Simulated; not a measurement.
Sheets of one type (P6/mmm), the unnamed program at the r²SCAN+D4 level (PAW); HSE06 gaps on those cells.

```csv
layer,a (Å)
Ag2Rh,4.673
Au2Pt,4.600
AgRh2,4.515
AgPt2,___
```

Problem. Fill in the missing entries.

Solution. 
- AgPt2, a (Å): 4.538

Spin orders computed, not proven ground states: Ag2Rh, P6/mmm layer ferromagnetic; AgRh2, P6/mmm layer ferromagnetic. All cells were relaxed under the symmetry of their starts (and spin orders); stability against distortions was not tested throughout. Rows with no word on spin ran without spin polarisation. Scalar-relativistic: spin–orbit coupling is off unless named, which matters more the heavier the elements. Constructed layers (a layer type filled with these elements): Ag2Rh, P6/mmm layer; Au2Pt, P6/mmm layer; AgRh2, P6/mmm layer; AgPt2, P6/mmm layer.

Potentials: the later of the program's two PAW sets.
